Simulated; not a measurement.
Starting cell, TiPbO3 (cubic perovskite):

```
TiPbO3
1.0
    3.96654     0.00000     0.00000
    0.00000     3.96654     0.00000
    0.00000     0.00000     3.96654
Pb Ti O
1 1 3
Direct
  0.00000   0.00000   0.00000
  0.50000   0.50000   0.50000
  0.00000   0.50000   0.50000
  0.50000   0.50000   0.00000
  0.50000   0.00000   0.50000
```

Scan: atom 5 (O, nearest neighbour Ti at 1.983 Å; its periodic images, 4.0 Å or more away, move with it) is displaced along Cartesian x, direction (1.000, 0.000, 0.000) in Cartesian axes, by s. The other atoms stay.

Level of theory: PBE (plane waves to 420 eV, PAW, scalar-relativistic). k mesh 7×7×7 (Γ-centred), Fermi-Dirac smearing 0.05 eV. The energy includes the smearing's −TS. Spin-orbit coupling is left out, though Pb is heavy. The PAW data are the program's earlier set. This is a high-temperature form of TiPbO3. TiPbO3 is run without spin polarisation. TiPbO3 was relaxed with its symmetry unable to fall. ΔE is measured from the undisplaced structure.

The scan covers s from -0.590 to 0.590 Å in 11 points.

Q: Is the energy the same for equal positive and negative displacements?

A: Even: the same for both signs. With its periodic images moving along, the atom's site symmetry in this cell is 4/mmm.

Q: What is the energy change at s = 0.590 Å?

A: 688 meV/cell.

Q: What force acts on the atom along the line at s = -0.590 Å?

A: 2.64 eV/Å.

Q: What is the force constant k = d²E/ds² of this move at s = 0?

A: 3.31 eV/Å².

(For displaced atoms, the force is minus the slope of the energy, and its curvature is a force constant, which sets phonon frequencies.)
